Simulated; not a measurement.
**TaB₂Mo: relax at fixed volume, PBEsol (computed with an electronic-structure code, plane waves, PAW)**

```yaml
crystal:
  lattice:
    - [3.11846, 0.00000, 0.00000]
    - [0.00000, 1.61444, 4.28183]
    - [0.00000, -1.61444, 4.28183]
  atoms:
    - { symbol: B, position: [0.50000, 0.55864, 0.55864] }
    - { symbol: B, position: [0.00000, 0.43961, 0.43961] }
    - { symbol: Mo, position: [0.50000, 0.85555, 0.85555] }
    - { symbol: Ta, position: [0.00000, 0.14620, 0.14620] }
```

Run with:

```bash
dft run input.yaml --threads 4 --pin off --max-ram 8192MiB --backend cpu --events-out ev --progress --plain --runs-dir out
```

The input:

```yaml
crystal:
  lattice:
    - [3.1184645177, 0.0, 0.0]
    - [0.0, 1.6144446932, 4.2818295949]
    - [0.0, -1.6144446932, 4.2818295949]
  atoms:
    - { symbol: B, position: [0.5, 0.558638629, 0.558638629] }
    - { symbol: B, position: [0.0, 0.4396104607, 0.4396104607] }
    - { symbol: Mo, position: [0.5, 0.8555507, 0.8555507] }
    - { symbol: Ta, position: [0.0, 0.1462002103, 0.1462002103] }
basis:
  ecutwfc: 420
  ecutrho_ratio: 4
kpoints:
  mp_grid: { grid: [8, 8, 8] }
hamiltonian:
  xc: pbesol
scf:
  occupations: { method: gaussian, width: 0.05 }
output:
  forces: true
  stress: true
  eigenvalues: true
relax:
  f_tol: 0.02
  max_steps: 40
  cell: { stress_tol: 0.2, fix: [volume] }
```

Output (shortened):

```
Engine: dft, aarch64-unknown-linux-gnu
Crystal: 4 atoms, lattice volume = 43.115 Å³
Basis set: ecut = 420 eV, 841 PW (Γ), exchange–correlation on 48×64×64 points (8 copies of the dense FFT grid, shifted against one another)
Bands: 21, of which v1, the nominal top of the filled ones, is band 17 counted from 1 (16 counted from 0)
Symmetry: 4 space group operations
Space group: Amm2 (ITA 38), of the structure as read, at distance tolerance 3.5e-5 Å
k-points: 105 of 512 (time reversal used)
Initial wavefunctions: pseudopotential atomic-orbital guess
Functional: x = pbesol(κ = 0.804, μ = 0.12345679012345678), c = pbesol(β = 0.046)
SCF iter   1: F=—  HF=-15012.207696 eV  |F-HF|=—  |Δ(HF+E_count)|=         —  Δρ=1.00e-2  dr2=9.47e-2  ethr=1.77e-3  ⟨swp⟩=5.8  Hψ=10397  notcnv=0
[…]
SCF 4 converged in 6 iterations: F = -15012.189909 eV  dr2 = 2.11e-15
SCF converged after 6 iterations
Free energy (F): -15012.189909 eV
Harris-Foulkes:  -15012.189909 eV  (|F-HF|=1.82e-12)
Internal energy: -15012.187891 eV  (E = F + TS)
E sigma→0 (E₀):  -15012.188900 eV
Entropy (-TS):   -0.002018 eV (-0.505 meV/atom)
Fermi energy:    19.545978 eV
--- Forces (eV/Å), atoms counted from 1 ---
  atom   1  B     -0.00000000     0.00000000     0.01538697
  atom   2  B      0.00000000    -0.00000000    -0.01680510
  atom   3  Mo    -0.00000000     0.00000000    -0.00521163
  atom   4  Ta     0.00000000    -0.00000000     0.00662977
--- Stress (GPa, compression-positive) ---
       -4.492238       0.000000      -0.000000
        0.000000      -4.492972       0.000000
       -0.000000       0.000000      -4.474926
  P = ⅓ Tr σ = -4.4867 GPa (-44.867 kbar)
--- Relaxed structure (3 steps of the walk, 3 accepted, 1 SCFs on fresh bases) ---
  F+E_penalty+E_count = -15012.18990918 eV   max|allowed force component| = 1.681e-2 eV/Å   (the final SCF, on the basis selected at the relaxed cell)
  cell:  # Å, volume = 43.1145 Å³
    - [3.1212946765242964, 0.0, 0.0]
    - [0.0, 1.6132484199298023, 4.281119378220248]
    - [0.0, -1.6132484199298023, 4.281119378220248]
  atoms:
    - { symbol: B, position: [0.49999999999999994, 0.5587549700937112, 0.5587549700937112] }
    - { symbol: B, position: [0.0, 0.43949353638304733, 0.43949353638304733] }
    - { symbol: Mo, position: [0.49999999999999994, 0.8556622691261331, 0.8556622691261331] }
    - { symbol: Ta, position: [0.0, 0.1460892243971083, 0.1460892243971083] }
```

In short: gap on the mesh zero (metallic on this mesh); pressure -4.5 GPa; final cell a = 3.121 Å, b = 4.575 Å, c = 4.575 Å, α = 41.30°, β = 90.00°, γ = 90.00°; this cell is the start of a search for zero pressure at this level, not its equilibrium.

Time: 11 s on 4 threads of Arm Neoverse V1, on a shared host, peak memory 0.46 GiB.

Caveats: spin–orbit coupling is left out; the structure was taken from the Materials Project database, whose cells are computed, and wasn't matched to a measured crystal.
